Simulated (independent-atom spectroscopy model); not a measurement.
Simulated microprobe data: single-scattering Monte Carlo (8000 tracks, Dirac elastic cross sections, Joy-Luo stopping), k-ratios against notional pure-element standards, absorption on the way out, no fluorescence or Coster-Kronig feeding. H to Be give no line.

Question: At 25 keV and take-off angle 40° a compound of density 3.338 g/cm³ gives the k-ratios Cs Lα 0.409, Sc Kα 0.139, Cl Kα 0.314. It holds only these elements. What is its simplest formula?

Answer: The composition follows by iterating the matrix correction: CsScCl₃, with mass fractions Cs 46.8 %, Sc 15.8 %, Cl 37.4 %. The matrix corrections, mass fraction over k-ratio, are Cs 1.14, Sc 1.14, Cl 1.19; the escaping fractions of the generated X-rays are Cs 0.80, Sc 0.77, Cl 0.67.

Run: 1.2 s of CPU time on 1 thread of Intel(R) Xeon(R) Processor @ 2.60GHz (shared host), peak memory 0.87 GiB. The time includes the standards where they had not yet been cached.
